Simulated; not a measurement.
ZnCu: stiffness from a series of strains

```xyz
2
Lattice="2.9450 0.0000 0.0000 0.0000 2.9450 0.0000 0.0000 0.0000 2.9450" Properties=species:S:1:pos:R:3 pbc="T T T"
Zn    1.4725    1.4725    1.4725
Cu    0.0000    0.0000    0.0000
```

Atom numbers follow the list: Zn1, Cu2.

The geometry is COD entry 9008814, unchecked; take it as a test cell.

Level of theory: DFT, PBEsol, all-electron LAPW, scalar-relativistic.

Numerical set-up: a Γ-centred 14×14×14 k mesh, Fermi–Dirac smearing of 0.05 eV, basis error target 0.5 meV/atom, no spin polarisation.

The strain is applied along the Cartesian axes of the cell as listed (the other components stay zero). Fractional coordinates are held (clamped ions).

σ is the change of stress from the unstrained cell, whose pressure is -4.75 GPa (positive in compression); in σ tension is positive, so slopes are stress–strain coefficients at that pressure. In a metal the k mesh adds noise.

Only quantities that a quadratic follows smoothly over the whole series are listed; rougher ones are left out.

| εxx = εyy | σzz (GPa) | σxx (GPa) |
| --- | --- | --- |
| -0.0200 | -4.54 | -5.40 |
| -0.0100 | -2.02 | -2.60 |
| 0.0000 | 0.00 | 0.00 |
| 0.0200 | 3.50 | 4.28 |

Q: Fit the series and read off the stiffness at zero strain.

A: Least-squares fits y = p0 + p1 x + p2 x² to the rows give σzz (GPa): p1 = 200, p2 = -1400; σxx (GPa): p1 = 242, p2 = -1400. So 2 C12 = 200 GPa and C11 + C12 = 242 GPa.

Q: One run, at εxx = εyy = 0.0100, is withheld. Predict its row.

A: The fits give 1.91, 2.27; the run gave 1.78, 2.31.

Time and hardware: 5 timed runs behind this (inputs of 2 atoms) took 37 to 95 s of wall time each (median 94 s), on one thread of Arm Neoverse V1 or Arm Neoverse V2. Launch command: `dft run input.yaml --threads 1 --pin off --max-ram 3072MiB --backend cpu --events-out ev --progress --plain --runs-dir out`. The hosts were shared, so the times are rough. The program was a development build.
